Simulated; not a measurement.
AlSn2Sb in space group R3m (No. 160; Al on 3a, Sb on 3a, Sn on 3a, Sn on 3a) under volume change, DFT-r²SCAN with PAW potentials, shape and atoms relaxed at each volume.

```
V (Å³/atom)  E − E(relaxed) (meV/atom)  P (GPa)
-----------  -------------------------  -------
29.746                            43.4     5.14
30.727                            18.2     3.14
31.708                             4.3     1.45
32.688                             0.0     0.00
33.669                             3.9    -1.23
34.650                            14.6    -2.27
```

Q: What does a third-order Birch–Murnaghan fit give for V₀, B₀ and B′?

A: V₀ = 32.69 Å³/atom, B₀ = 44.3 GPa, B′ = 4.4.

The start of the workflow was typed in or built on a structure type; neither database checked (COD, Materials Project) lists it. Whether it is the stable phase at ambient conditions was not checked. Symmetry was held in the r²SCAN relaxation; its stability against distortions is not shown here. The volume moved by 33 % from the start of the relaxation. Scalar-relativistic: spin–orbit coupling is off unless named, which matters more the heavier the elements.

Potentials: the earlier of the program's two PAW sets. The files were generated under PBE; for other functionals the program regenerates the frozen cores, and for LDA and PBEsol the local potential too.
